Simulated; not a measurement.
A run. Input:

Input:
```yaml
crystal:
  lattice:
    - [0.0, 3.1086318002, 3.1086318002]
    - [3.1086318002, 0.0, 3.1086318002]
    - [3.1086318002, 3.1086318002, 0.0]
  atoms:
    - { symbol: Se, position: [0.0, 0.0, 0.0] }
    - { symbol: Pb, position: [0.5, 0.5, 0.5] }
kpoints:
  mp_grid: { grid: [8, 8, 8] }
  band_path:
    path:
      - [[0.0, 0.0, 0.0], [0.5, 0.0, 0.5], [0.625, 0.25, 0.625]]  # Γ-X-U
      - [[0.375, 0.375, 0.75], [0.0, 0.0, 0.0], [0.5, 0.5, 0.5], [0.5, 0.25, 0.75], [0.5, 0.0, 0.5]]  # K-Γ-L-W-X
      - [VBM, CBM]
    npoints: 18
basis: { xc_grid: 2 }
hamiltonian:
  xc: pbe
  pseudopotentials: { kind: paw }
scf:
  n_extra_bands: 8
  convergence: { dr2_threshold: 0.0000000001 }
  occupations: { method: fixed }
checkpoint: { write: static.run }
output:
  forces: true
  stress: true
  eigenvalues: true
  cutoff_correction: 700 eV
  dos:
    e_range: [-15.0, 12.0]
    de: 0.05
    nscf_kmesh: { grid: [12, 12, 12] }
    projected: { site_lists: { cell: [Pb, Se] } }
```

Output (shortened):

```
Pseudopotential: Se, paw, valence charge 16
Pseudopotential: Pb, paw, valence charge 14
Functional definition: PBE
Crystal: 2 atoms, lattice volume = 60.081 Å³
Basis set: ecut = 420 eV, 1211 PW (Γ), exchange–correlation on 60×60×60 points (8 copies of the dense FFT grid, shifted against one another)
Bands: 23, of which v1, the nominal top of the filled ones, is band 15 counted from 1 (14 counted from 0)
Symmetry: 48 space group operations
Space group: Fm-3m (ITA 225), of the structure as read, at distance tolerance 3.9e-5 Å
k-points: 29 of 512
SCF iter   1: F=—  HF=-17376.624008 eV  |F-HF|=—  |Δ(HF+E_count)|=         —  Δρ=5.82e-4  dr2=2.33e-4  ethr=1.77e-3  ⟨swp⟩=4.3  Hψ=2563  notcnv=0  defer=144
preconditioner: auto → none
SCF iter   2: F=—  HF=-17376.622986 eV  |F-HF|=—  |Δ(HF+E_count)|=   1.02e-3  Δρ=3.77e-4  dr2=4.43e-5  ethr=7.77e-7  ⟨swp⟩=2.2  Hψ=1411  notcnv=0  defer=166
SCF iter   3: F=—  HF=-17376.622991 eV  |F-HF|=—  |Δ(HF+E_count)|=   5.29e-6  Δρ=1.90e-4  dr2=1.10e-5  ethr=1.48e-7  ⟨swp⟩=2.0  Hψ=1007  notcnv=0  defer=150
SCF iter   4: F=—  HF=-17376.623009 eV  |F-HF|=—  |Δ(HF+E_count)|=   1.76e-5  Δρ=7.19e-5  dr2=3.96e-6  ethr=3.67e-8  ⟨swp⟩=2.0  Hψ=865  notcnv=0  defer=126
SCF iter   5: F=—  HF=-17376.623004 eV  |F-HF|=—  |Δ(HF+E_count)|=   4.82e-6  Δρ=2.22e-5  dr2=3.16e-7  ethr=1.32e-8  ⟨swp⟩=2.0  Hψ=853  notcnv=0  defer=104
SCF iter   6: F=—  HF=-17376.623007 eV  |F-HF|=—  |Δ(HF+E_count)|=   2.81e-6  Δρ=4.58e-6  dr2=9.65e-9  ethr=1.05e-9  ⟨swp⟩=2.7  Hψ=972  notcnv=0  defer=102
SCF iter   7: F=—  HF=-17376.623007 eV  |F-HF|=—  |Δ(HF+E_count)|=   1.38e-9  Δρ=3.11e-6  dr2=5.29e-9  ethr=3.22e-11  ⟨swp⟩=2.0  Hψ=1010  notcnv=0  defer=102
SCF iter   8: F=—  HF=-17376.623007 eV  |F-HF|=—  |Δ(HF+E_count)|=   4.05e-9  Δρ=1.33e-6  dr2=9.43e-10  ethr=1.76e-11  ⟨swp⟩=2.0  Hψ=923  notcnv=0  defer=102
SCF iter   9: F=-17376.623007 eV  HF=-17376.623007 eV  |F-HF|=7.64e-11  |Δ(HF+E_count)|=  8.08e-10  Δρ=2.90e-7  dr2=4.35e-11  ethr=1.00e-12  ⟨swp⟩=9.3  Hψ=4568  notcnv=0
SCF 1 converged in 9 iterations: F = -17376.623007 eV  dr2 = 4.35e-11
NSCF: frozen V_eff on 16 k-points
NSCF: frozen V_eff on 16 k-points
NSCF: frozen V_eff on 16 k-points
NSCF: frozen V_eff on 16 k-points
NSCF: frozen V_eff on 4 k-points
NSCF: frozen V_eff on 6 k-points
NSCF: frozen V_eff on 3 k-points
NSCF: frozen V_eff on 3 k-points
NSCF: frozen V_eff on 3 k-points
NSCF: frozen V_eff on 129 k-points
NSCF: frozen V_eff on 72 k-points
SCF converged after 9 iterations
Free energy (F): -17376.623007 eV
Harris-Foulkes:  -17376.623007 eV  (|F-HF|=7.64e-11)
Internal energy: -17376.623007 eV  (E = F + TS)
E sigma→0 (E₀):  -17376.623007 eV
Estimated correction to a cutoff of 700 eV: -0.001196 eV
Fermi energy:    8.255488 eV
--- Per-component energies (eV) ---
  E_band       = -442.717420
  E_kinetic    = 404.915319
  E_local      = -3601.989565  (includes V_loc(G=0)·N_el)
  E_nonlocal   = -245.922600
  E_hartree    = 1671.495017
  E_xc         = -325.240028
  E_vxc        = -230.740803  (∫ρ·V_xc dr)
  E_paw        = -12314.659117  (= ΣΔE_a)
  E_vpaw       = -111.969678  (= ΣTr[D̂ρ^β])
  E_aug_tail   = -0.000542  (compensation charges beyond the density's cutoff)
  E_ewald      = -2965.221491
  E_smearing   =  0.000000  (= −TS)
  E_closure    =  0.000000  (closes the sum)
  Σ components = -17376.623007   (vs F -17376.623007, Δ=0.00e0)
  [band-id]    e_kinetic+e_local+e_nonlocal+2·e_hartree+e_vxc+e_vpaw+e_augmentation_tail = -442.717834   (vs E_band -442.717420, Δ=-4.14e-4)
--- Forces (eV/Å), atoms counted from 1 ---
  atom   1  Se     0.00000000     0.00000000     0.00000000
  atom   2  Pb     0.00000000     0.00000000     0.00000000
  max |Σ_I F_I| component: 0.0 eV/Å
--- Stress (GPa, compression-positive) ---
        0.006258       0.000000       0.000000
        0.000000       0.006258       0.000000
        0.000000       0.000000       0.006258
  P = ⅓ Tr σ = 0.0063 GPa (0.063 kbar)
--- Band table (eV; the first three rows and the last of 29) ---
  k-point 0: bands = ["-38.7531", "-38.7531", "-38.7511", "-38.7511", "-38.7511", "-8.4886", "-8.4886", "-8.4886", "-8.4827", "-8.4827", "-4.9270", "1.9176", "6.6125", "6.6125", "6.6125", "12.8924", "12.8924", "12.8924", "14.9061", "14.9061", "14.9061", "16.4087", "16.5954"]
  k-point 1: bands = ["-38.7531", "-38.7531", "-38.7511", "-38.7511", "-38.7511", "-8.4881", "-8.4878", "-8.4878", "-8.4824", "-8.4824", "-4.8187", "1.5846", "6.6504", "6.6504", "6.8396", "11.8934", "12.2764", "12.2764", "14.7173", "15.2331", "15.2331", "17.4462", "17.8982"]
  k-point 2: bands = ["-38.7531", "-38.7531", "-38.7511", "-38.7511", "-38.7511", "-8.4937", "-8.4937", "-8.4869", "-8.4737", "-8.4737", "-4.5233", "0.8286", "6.7611", "6.7611", "7.3195", "10.4613", "11.2255", "11.2255", "14.8876", "16.0743", "16.0743", "19.2664", "20.0431"]
  k-point 28: bands = ["-38.7531", "-38.7531", "-38.7511", "-38.7511", "-38.7510", "-8.5531", "-8.4825", "-8.4781", "-8.4781", "-8.4516", "-3.6362", "0.4423", "4.3973", "4.3973", "7.5798", "10.2099", "13.1985", "13.1985", "15.9337", "15.9337", "19.9013", "20.7408", "20.9580"]
```

Cost: around 8 core-seconds (rough) on shared cores.

The cell was relaxed with PBE under the symmetry of its start. Spin–orbit coupling is left out wherever it is not named.

Potentials: the later of the program's two PAW sets.

The program is a plane-wave DFT code.
